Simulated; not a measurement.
The relaxed structure here is a generated cell of ZnSnP2: the first start was made by placing the elements on the sites of a structure type, and the end was not matched to a known phase here, so it may be hypothetical.

One stationary structure of ZnSnP$_{2}$. Space group Cm (No. 8). All values below come from PBE (plane waves to 420 eV, PAW, scalar-relativistic).

Space group Cm (No. 8); a = 7.065 Å, b = 3.887 Å, c = 13.200 Å, α = γ = 90.00°, β = 92.33°

```
atom  site  symmetry       x       y       z
----  ----  --------  ------  ------  ------
Zn      2a         m  0.4086  0.0000  0.2068
Zn      2a         m  0.2403  0.5000  0.6856
P       2a         m  0.4608  0.0000  0.8953
P       2a         m  0.3943  0.0000  0.3860
P       2a         m  0.2117  0.5000  0.1360
P       2a         m  0.4192  0.0000  0.7317
Sn      2a         m  0.1512  0.0000  0.9943
Sn      2a         m  0.2302  0.5000  0.4781
```
(The calculation used a cell of 8 atoms; values per cell refer to that cell.)

| Quantity | Result |
|---|---|
| Volume per atom | 22.64 Å³ |
| Band gap | no gap (metallic) |
| Density of states at the Fermi level | about 0.20 states/eV/atom (0.05 eV Fermi–Dirac broadening, 14×14×4 k-mesh) |
| Shortest distances | P–P 2.17 Å; P–Zn 2.37 Å; P–Sn 2.59 Å; Sn–Zn 2.74 Å |
| k-mesh | 14×14×4 |

Band energies at high-symmetry points (eV from the Fermi level; labels of this space group; no spin-orbit coupling), from −5 eV up to 3.1 eV:

```tsv
point	energies
Γ	-4.79 -3.87 -2.17 -1.70 -1.27 -0.98 -0.68 -0.67 -0.46 0.06 0.20 0.59 1.14 1.38 2.58 3.11
C	-4.27 -4.13 -4.02 -3.79 -2.79 -2.41 -2.17 -0.75 0.19 1.47 2.42 2.55
C2	-4.27 -4.13 -4.02 -3.79 -2.79 -2.41 -2.17 -0.75 0.19 1.47 2.42 2.55
Y2	-4.29 -3.17 -2.98 -2.57 -2.06 -1.67 -1.46 -0.43 -0.32 1.06 2.05 2.13 2.64
M2	-3.94 -3.32 -2.97 -2.55 -2.17 -1.71 -1.52 -0.51 -0.25 1.50 1.60 2.45 2.73
D	-4.38 -4.22 -3.85 -3.52 -2.98 -2.68 -1.56 -1.37 0.39 1.86 2.22 2.82
D2	-4.38 -4.22 -3.85 -3.52 -2.98 -2.68 -1.56 -1.37 0.39 1.86 2.22 2.82
A	-2.67 -2.19 -1.81 -1.71 -1.29 -0.93 -0.74 -0.46 0.04 0.61 0.76 1.23 1.43 2.51 3.04
```

No spin polarisation in the result.

It was reached from a disturbed copy of a P6₃/mmc (No. 194) cell, against which it lies -0.17 eV/atom.
